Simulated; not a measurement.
Relaxation of ZrZnNi$_{4}$

Level of theory: DFT r2SCAN, scalar-relativistic, plane waves, PAW. Settings: 500 eV cutoff, 10×10×10 k-mesh, Gaussian smearing of 0.10 eV, no spin polarisation.

What was changed: relaxed at 50 GPa.

Other phases may be more stable at this pressure.

Command:

```bash
dft run input.yaml --threads 1 --pin off --max-ram 2560MiB --backend cpu --events-out ev --progress --plain --runs-dir out
```

Input:

```yaml
crystal:
  lattice:
    - [0.0, 3.1559529474, 3.1559529474]
    - [3.1559529474, 0.0, 3.1559529474]
    - [3.1559529474, 3.1559529474, 0.0]
  atoms:
    - { symbol: Zr, position: [0.0, 0.0, 0.0] }
    - { symbol: Zn, position: [0.75, 0.75, 0.75] }
    - { symbol: Ni, position: [0.375934901, 0.872195297, 0.375934901] }
    - { symbol: Ni, position: [0.375934901, 0.375934901, 0.872195297] }
    - { symbol: Ni, position: [0.375934901, 0.375934901, 0.375934901] }
    - { symbol: Ni, position: [0.872195297, 0.375934901, 0.375934901] }
basis:
  ecutwfc: 500
kpoints:
  mp_grid: { grid: [10, 10, 10] }
hamiltonian:
  xc: r2scan
scf:
  occupations: { method: gaussian, width: 0.1 }
output:
  forces: true
  stress: true
  eigenvalues: true
relax:
  adjacent_minimum: "off"
  f_tol: 0.008
  max_steps: 50
  cell: { stress_tol: 0.08, p_target: 50.0 }
```

F is the free energy. Steps run on the plane waves of an earlier cell, but the last one, and at times one on the way, on a freshly chosen basis, so a repeated geometry can differ a little in energy. The relaxation lowers the enthalpy F + PV at the target pressure, so F itself can rise.

Steps:

```tsv
step	F − F(1) (eV)	largest force component (eV/Å)	V (Å³/atom)	P (GPa)
1	0.0000	0.013	10.478	52.31
2	-0.1009	0.009	10.531	50.31
3	-0.1165	0.004	10.539	50.00
4	-0.1169	0.004	10.539	50.00
```

Relaxed structure:

```xyz
6
Lattice="0.0000 3.1621 3.1621 3.1621 0.0000 3.1621 3.1621 3.1621 0.0000" Properties=species:S:1:pos:R:3 pbc="T T T"
Zr    0.0000    0.0000    0.0000
Zn    4.7431    4.7431    4.7431
Ni    3.9468    2.3773    3.9468
Ni    3.9468    3.9468    2.3773
Ni    2.3773    2.3773    2.3773
Ni    2.3773    3.9468    3.9468
```

The structure is cubic, space group F-43m (No. 216). The conventional cell has a = 6.324 Å, b = 6.324 Å, c = 6.324 Å, α = 90.00°, β = 90.00°, γ = 90.00°. Zr (site symmetry -43m) has 12 Ni at 2.62 Å and 4 Zn at 2.74 Å as nearest neighbours. Zn (site symmetry -43m) has 12 Ni at 2.62 Å and 4 Zr at 2.74 Å as nearest neighbours. Ni (site symmetry 3m) has 6 Ni at 2.22 to 2.25 Å as nearest neighbours.

The run converged. The run took 3.6 min on 1 thread of Arm Neoverse V1, with other jobs on the host, peak memory 0.63 GiB.